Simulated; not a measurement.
A comparison from first-principles data. The energy that a pulse needs to warm a small volume, and the thermal time constant, scale with heat capacity per volume.

The yardstick is AlN. A cube of 10 nm edge is warmed by 100 K from 300 K, with the heat capacity held at its 300 K value. All rows have a gap.

Methods, by column: C_V, highest phonon, zero-point energy, vibrational entropy: PBE, harmonic phonons over the whole zone; volume per atom: PBE, relaxed cell. The D3 dispersion term is added in values of the rows MoSe2.

Runs started from generated or typed cells of the structure named: AlN. Spin–orbit coupling is left out unless named.

| crystal | C_V at 300 K (J/(K·mol of atoms)) | V (Å³/atom) | highest phonon (cm⁻¹) | zero-point energy (meV/atom) | vibrational entropy at 300 K (J/(K·mol of atoms)) |
|---|---|---|---|---|---|
| MoSe2 (P6₃/mmc) | 22.8 | 19.74 | 350 | 38 | 29.0 |
| BaO (rock salt) | 23.6 | 21.64 | 383 | 28 | 38.1 |
| RbCl (rock salt) | 24.6 | 37.58 | 161 | 16 | 49.5 |
| KI (rock salt) | 24.7 | 46.31 | 127 | 13 | 55.4 |
| AgCl (rock salt) | 24.5 | 22.09 | 178 | 16 | 51.7 |
| AlN (wurtzite), reference | 15.5 | 10.65 | 882 | 95 | 10.7 |

Definitions used: share of the Dulong–Petit value = C_V/24.94; C per volume = C_V/(0.6022 V); energy = C per volume × edge³ × ΔT, with 1 nm³ = 10⁻²¹ cm³.

Q: Work out share of 3R, heat capacity per volume and energy for MoSe2.

A: 
share of 3R: 100 × 22.8/24.94 = 91 %; heat capacity per volume: 22.8/(0.6022 × 19.74) = 1.918 J/(K·cm³); energy: 1.918 × 10³ × 100 × 10⁻⁶ = 0.19 fJ.

Q: Which order results for heat capacity per volume (lowest first)?

A: The same steps for every row:

```csv
crystal,share of 3R (%),C per volume (J/(K·cm³)),energy (fJ)
MoSe2 (P6₃/mmc),91,1.918,0.19
BaO (rock salt),95,1.811,0.18
RbCl (rock salt),99,1.087,0.11
KI (rock salt),99,0.886,0.089
AgCl (rock salt),98,1.842,0.18
"AlN (wurtzite), reference",62,2.417,0.24
```

By heat capacity per volume (lowest first): KI (0.886 ± 0.048), RbCl (1.087 ± 0.059), BaO (1.811 ± 0.098) ≈ AgCl (1.842 ± 0.099) ≈ MoSe2 (1.918 ± 0.10), AlN (2.417 ± 0.13). The ± follows from allowances picked for this note (C_V 2 %, volume per atom 4 %, 3 % for the model), carried to first order and added in quadrature; ≈ joins neighbours closer than their two ± added in quadrature. On this figure 5 of 5 candidates do clearly better than the reference.

Q: How does share of 3R go with zero-point energy in this set, and what is the usual reason?

A: Share of 3R falls with zero-point energy in these rows (rank correlation −0.96 over 6 rows). The usual reason: stiff, high-frequency modes are frozen out at room temperature.

Constant-volume harmonic values; C_P is higher, by little in stiff crystals and by several percent in soft ones. Where several phases of a formula are at hand, those over 0.1 eV/atom above the lowest were not drawn (by r²SCAN where it compared them, else by the largest value; a layered or molecular lowest phase counts only with a dispersion term); other phases could lie lower still. The rows are a sample and no shortlist: familiar crystals first, some related and some not, whatever their agreement with measurement; tables with many equal figures were not kept. Limits of the draw: crystals with a gap; no unfamiliar magnets, and cubic perovskites only if shown or known to be stable. As a rule kept out of such tables: 4f compounds, open-shell compounds run without a Hubbard term, cells found unstable in the tests at hand, cells close to a higher symmetry, and runs set to a pressure or over 12 % in volume from the crystal's fullest run.
